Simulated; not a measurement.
**RaTe in the zincblende structure**

Level of theory: DFT, r²SCAN, scalar-relativistic, no spin polarisation; plane waves to 600 eV with PAW datasets, 6×6×6 k-mesh; PAW files: the program's generated set soft_2.

```yaml
crystal:
  lattice:
    - [0.00000, 4.01838, 4.01838]
    - [4.01838, 0.00000, 4.01838]
    - [4.01838, 4.01838, 0.00000]
  atoms:
    - { symbol: Ra, position: [0.00000, 0.00000, 0.00000] }
    - { symbol: Te, position: [0.25000, 0.25000, 0.25000] }
```

This is a trial structure: the heavier alkaline earths' oxides and chalcogenides take the rock-salt structure.

Masses typed (u): Ra 226.0.

(1) What is the static dielectric tensor, the lattice's part included?

(2) Give the Born effective charges (a third of the trace, site by site).

(3) List the optical modes at the zone centre without the LO–TO term, with degeneracy and infrared intensity.

(4) Where do the optical modes lie for q → 0 along (0.00, 0.00, 1.00), with the long-range field?

(5) Where do the optical modes lie for q → 0 along (0.00, 1.00, 0.00), with the long-range field?

Answers:

(1) 5.74 (isotropic)

(2) Ra 2.04; Te -2.04 e.

(3) 
| ω (cm⁻¹) | degeneracy | IR intensity ((D/Å)²/u) |
| --- | --- | --- |
| 96 | 3 | 3.54 |

(4) 96 (×2), 121 cm⁻¹.

(5) 96 (×2), 121 cm⁻¹.

An ε∞ of 3.63 means a refractive index of √ε∞ = 1.91 below the gap, far above the lattice modes.

With one infrared-active mode the Lyddane–Sachs–Teller relation ties the modes to the static constant, ε0 = 5.74, which is built from the same mode and Born charges: ω_LO = ω_TO √(ε0/ε∞) = 96.0 × √(5.74/3.63) = 121 cm⁻¹, and the run has a mode at 121 cm⁻¹.

The mean Born charge of Ra is 2.04 against a formal +2. The two nearly agree, as for rigid ions.

Semilocal functionals make the gap too small and so ε∞ somewhat too large. Spin–orbit coupling, which matters for such heavy elements, is left out.

The r2SCAN phonon run behind this took 4 min on 4 threads (processor not recorded). The program was a development build.
